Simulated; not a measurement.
BaZrO₃:
```
CELL_PARAMETERS angstrom
     -2.97274     2.97274     4.20599
      2.97274    -2.97274     4.20599
      2.97274     2.97274    -4.20599
ATOMIC_POSITIONS crystal
  Ba 0.75000 0.25000 0.50000
  Ba 0.25000 0.75000 0.50000
  Zr 0.00000 0.00000 0.00000
  Zr 0.50000 0.50000 0.00000
  O  0.75000 0.75000 0.00000
  O  0.25000 0.25000 0.00000
  O  0.24285 0.74285 0.98571
  O  0.75715 0.25715 0.01429
  O  0.74285 0.75715 0.50000
  O  0.25715 0.24285 0.50000
```

Relaxed with r²SCAN.

Task: Give the optical modes at the zone centre with their infrared activity from DFPT, the unnamed program at the r²SCAN level (PAW).

Result: Transverse frequencies, without the LO–TO term; a row sums one degenerate level.

| ω (cm⁻¹) | degeneracy | IR ((D/Å)²/amu) | activity | symmetry |
|---|---|---|---|---|
| 9 | 2 | 0.00 | IR-inactive | Eg |
| 33 | 1 | 0.00 | IR-inactive | A1g |
| 101 | 2 | 0.00 | IR-inactive | Eg |
| 101 | 1 | 0.00 | IR-inactive | B2g |
| 106 | 2 | 42.50 | IR | Eu |
| 106 | 1 | 21.22 | IR | A2u |
| 199 | 2 | 105.55 | IR | Eu |
| 199 | 1 | 53.43 | IR | A2u |
| 201 | 2 | 0.62 | IR | Eu |
| 201 | 1 | 0.00 | IR-inactive | B1u |
| 303 | 1 | 0.00 | IR-inactive | A1u |
| 303 | 2 | 0.26 | IR | Eu |
| 367 | 2 | 0.00 | IR-inactive | Eg |
| 368 | 1 | 0.00 | IR-inactive | B2g |
| 494 | 2 | 67.46 | IR | Eu |
| 494 | 1 | 33.72 | IR | A2u |
| 532 | 1 | 0.00 | IR-inactive | A2g |
| 532 | 1 | 0.00 | IR-inactive | B1g |
| 799 | 1 | 0.00 | IR-inactive | A2g |

Task: How high does the top mode go among those that the LO–TO term moves?

Result: 690 cm⁻¹ for q along x, 690 cm⁻¹ for q along y, 691 cm⁻¹ for q along z.

Space group I4/mcm (nearly cubic perovskite). The cell lies within 0.15 Å of space group Pm-3m (cubic perovskite), so the lower symmetry may be a remainder of the relaxation. The r²SCAN relaxation kept the symmetry of its start. No spin polarisation was allowed. Scalar-relativistic: spin–orbit coupling is off unless named, which matters more the heavier the elements.

Potentials: the later of the program's two PAW sets.
